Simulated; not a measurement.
Te2W:
Space group P6₃/mmc (No. 194); a = 3.500 Å, b = 3.500 Å, c = 13.741 Å, α = 90.00°, β = 90.00°, γ = 120.00°

```csv
atom,site,symmetry,x,y,z
Te,4f,3m.,0.3333,0.6667,0.1171
W,2d,-6m2,0.6667,0.3333,0.2500
```

Relaxed with PBE+D3(BJ).

**Question.** Decompose the optical modes at the zone centre into irreducible representations, and say which are infrared and Raman allowed.

**Answer.** Point group 6/mmm: Γ_opt = A1g + A2u + 2B1g + B2u + E1g + E1u + 2E2g + E2u. Infrared: A2u, E1u. Raman: A1g, E1g, E2g.

**Question.** Assign frequencies (DFPT, the unnamed program at the PBE+D3(BJ) level (PAW); without the LO–TO term).

**Answer.** E2g 28, B1g 41, E2u 120, E1g 123, B2u 176, A1g 182, E2g 195, E1u 195, A2u 240, B1g 244 cm⁻¹.

Subscripts of B labels follow the axes of the standard setting.

Space group P6_3/mmc. The first step of the workflow began from a Materials Project structure, measured or hypothetical; the Crystallography Open Database copy checked does not list it. COD files the formula under space group No. 31, so this cell is another polymorph or a model. Whether it is the stable phase at ambient conditions was not checked. The PBE+D3(BJ) relaxation kept the symmetry of its start; of distortions, only those at the zone centre were tested. The run is not spin-polarised. Spin–orbit coupling is left out wherever it is not named.

Potentials: the later of the program's two PAW sets.
